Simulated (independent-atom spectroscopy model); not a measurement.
X-ray fluorescence of Pr₂MgSe₄

Material: Pr₂MgSe₄, density 4.662 g/cm³ (from a DFT-relaxed cell). Calculated with the Sherman equation for a thick sample under monochromatic light: primary fluorescence only, ideal detector. Only a fixed set of main lines is modelled (Kα, Kβ; from Sc Lℓ, Lη, Lα, Lβ1-4,6,15, Lγ1-3; from Gd Mα and Mβ, which are rough), and Siegbahn partners within 80 eV are merged at their weighted mean. Lines under 1 keV or 0.3 % are left out.

Conditions: 59.54 keV photons, incidence 30°, take-off 60° from the surface.

```
energy (keV)  assignment  relative intensity  depth (μm)
       5.031    Pr Lα1,2                0.85         6.4
       5.489      Pr Lβ1                0.56         7.9
      11.208    Se Kα1,2                 5.1          18
      12.494    Se Kβ1,3                 1.0          24
      35.550      Pr Kα2                53.9         100
      36.026      Pr Kα1               100.0         100
      40.653      Pr Kβ3                11.7         120
      40.748      Pr Kβ1                22.7         120
      41.767      Pr Kβ2                 7.8         120
```

The depth is the 1/e sampling depth of each line in this geometry.

Question: How do the shares of the listed intensity compare with the atomic fractions?

Answer: Pr: 97.0 % of the intensity, 28.6 % of the atoms; Se: 3.0 % of the intensity, 57.1 % of the atoms. Excitation, fluorescence yield and absorption in the matrix differ from line to line. No peak is listed for Mg (not excited, outside the range or under the cut).
